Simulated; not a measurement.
An input:

Input:
```yaml
crystal:
  lattice:
    - [0.0, 2.8437584754, 2.8437584754]
    - [2.8437584754, 0.0, 2.8437584754]
    - [2.8437584754, 2.8437584754, 0.0]
  atoms:
    - { symbol: Mo, position: [0.0, 0.0, 0.0] }
    - { symbol: Mo, position: [0.25, 0.25, 0.25] }
kpoints:
  mp_grid: { grid: [12, 12, 12] }
  band_path:
    path:
      - [[0.0, 0.0, 0.0], [0.5, 0.0, 0.5], [0.625, 0.25, 0.625]]  # Γ-X-U
      - [[0.375, 0.375, 0.75], [0.0, 0.0, 0.0], [0.5, 0.5, 0.5], [0.5, 0.25, 0.75], [0.5, 0.0, 0.5]]  # K-Γ-L-W-X
    npoints: 18
basis: { xc_grid: 2 }
hamiltonian:
  xc: pbe
  pseudopotentials: { kind: paw }
scf:
  n_extra_bands: 8
  convergence: { dr2_threshold: 0.0000000001 }
  occupations: { method: gaussian, width: 0.1 }
checkpoint: { write: metal.run }
output:
  forces: true
  stress: true
  eigenvalues: true
  cutoff_correction: 700 eV
  dos:
    e_range: [-15.0, 12.0]
    de: 0.05
    nscf_kmesh: { grid: [19, 19, 19] }
    projected: { site_lists: { cell: [Mo] } }
```

Question: How many symmetry operations and irreducible k-points will the run report?

Answer: 48 operations, 72 of 1728 k-points.

Question: With a cutoff of 420 eV, how many plane waves at Γ?

Answer: 893.

It took roughly 15 core-seconds on shared server cores.

Space group Fd-3m (diamond). The start of the workflow was typed in or built on a structure type; neither database checked (COD, Materials Project) lists it. It is not the phase usual at ambient conditions (space group No. 229). The cell was relaxed with PBE under the symmetry of its start; whether a distortion lowers the energy is not shown. No spin polarisation was allowed.

Potentials: the later of the program's two PAW sets.

The program is a plane-wave DFT code.
